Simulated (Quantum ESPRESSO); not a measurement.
NaBH₄, space group P-42₁c (No. 114):

```yaml
crystal:
  lattice:
    - [4.27632, 0.00000, 0.00000]
    - [0.00000, 4.27632, 0.00000]
    - [0.00000, 0.00000, 5.79883]
  atoms:
    - { symbol: Na, position: [0.50000, 0.50000, 0.50000] }
    - { symbol: Na, position: [0.00000, 0.00000, 0.00000] }
    - { symbol: B, position: [0.50000, 0.50000, 0.00000] }
    - { symbol: B, position: [0.00000, 0.00000, 0.50000] }
    - { symbol: H, position: [0.99142, 0.23321, 0.37928] }
    - { symbol: H, position: [0.23321, 0.00858, 0.62072] }
    - { symbol: H, position: [0.00858, 0.76679, 0.37928] }
    - { symbol: H, position: [0.76679, 0.99142, 0.62072] }
    - { symbol: H, position: [0.49142, 0.26679, 0.12072] }
    - { symbol: H, position: [0.73321, 0.49142, 0.87928] }
    - { symbol: H, position: [0.50858, 0.73321, 0.12072] }
    - { symbol: H, position: [0.26679, 0.50858, 0.87928] }
```
The cell comes from the Materials Project (a computed structure). It is NaBH4 in P-42₁c; whether this form has been observed was not checked. Stability against distortions was not tested.

```json
[
 {"site": "Na", "Wyckoff letter": "a", "site symmetry": "-4"},
 {"site": "B", "Wyckoff letter": "b", "site symmetry": "-4"},
 {"site": "H", "Wyckoff letter": "e", "site symmetry": "1"}
]
```

Cores are frozen. Against all-electron runs on small test molecules, this scheme's |Vzz| missed by −3 to +1 % on H. Na had no test against all-electron runs.

### Question
Where does symmetry force the field gradient to vanish or to be axial, and what does PBE PAW (JTH datasets; density from pw.x of a modified build of Quantum ESPRESSO, gradients reconstructed from it by a script) give?

### Answer
| site | by symmetry | Vzz (a.u.) | η_Q |
|---|---|---|---|
| Na | axial, η = 0 (an axis of order 3 or more) | -0.038 | 0.00 |
| B | axial, η = 0 (an axis of order 3 or more) | under 0.02 | – |
| H | η is free | 0.182 | 0.02 |
